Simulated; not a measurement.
A starting guess for LiF:

```yaml
crystal:
  lattice:
    - [0.00000, 2.00865, 2.00865]
    - [2.00865, 0.00000, 2.00865]
    - [2.00865, 2.00865, 0.00000]
  atoms:
    - { symbol: Li, position: [0.00000, 0.00000, 0.00000] }
    - { symbol: F, position: [0.50000, 0.50000, 0.50000] }
```

What pressure does the unnamed program at the r²SCAN level (PAW) find here?

-1.5 GPa.

Cell and atoms are relaxed under the start's symmetry. What changes?

The volume shrinks by 2.0 % and the energy changes by -1 meV/atom; space group Fm-3m. Structure at the end of this first relaxation, on a 10×10×10 k-mesh:
```yaml
crystal:
  lattice:
    - [0.00000, 1.99512, 1.99512]
    - [1.99512, 0.00000, 1.99512]
    - [1.99512, 1.99512, 0.00000]
  atoms:
    - { symbol: Li, position: [0.00000, 0.00000, 0.00000] }
    - { symbol: F, position: [0.50000, 0.50000, 0.50000] }
```

The cell was relaxed with r²SCAN under the symmetry of its start.

Potentials: the later of the program's two PAW sets.
